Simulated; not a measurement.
## ZrTiO4 (I-4m2) at 4 levels of theory

One geometry, relaxed with PBE; plane waves with PAW potentials, scalar-relativistic. No spin polarisation. Gaps are the least over mesh and band path; pressure is positive in compression, and isn't given for hybrids.

```xyz
6
Lattice="-1.9584 1.9584 5.1260 1.9584 -1.9584 5.1260 1.9584 1.9584 -5.1260" Properties=species:S:1:pos:R:3 pbc="T T T"
Zr    0.0000    1.9584    2.5630
Ti    0.0000    0.0000    0.0000
O     0.0000    0.0000    1.9842
O     0.0000    1.9584    4.7496
O     0.0000    1.9584    0.3764
O     0.0000    0.0000    8.2678
```

| level | cutoff (eV) | k mesh | gap (eV) | pressure (GPa) |
| --- | --- | --- | --- | --- |
| PBE | 420 | 10×10×10 | 2.22 | 0.0 |

Task: What comes out on the same cell with r2SCAN, HSE06, LDA?

Result:
```csv
level,cutoff (eV),k mesh,gap (eV),pressure (GPa)
r2SCAN,500,10×10×10,2.57,-3.6
HSE06,420,6×6×6,3.68,-
LDA,420,10×10×10,2.14,-9.9
```

It was reached by relaxing an invented guess, and it needn't be the stable form of this composition.

Wall times with 6 atoms in the input, where recorded: PBE cell relaxation, 15 s; LDA single point, 37 s; PBE single point, 42 s; r2SCAN single point, 63 s; HSE06 single point, 7.6 min. They ran on 4 threads of Arm Neoverse V2. This isn't a like-for-like benchmark. The hosts were shared with other jobs. The program was a development build.
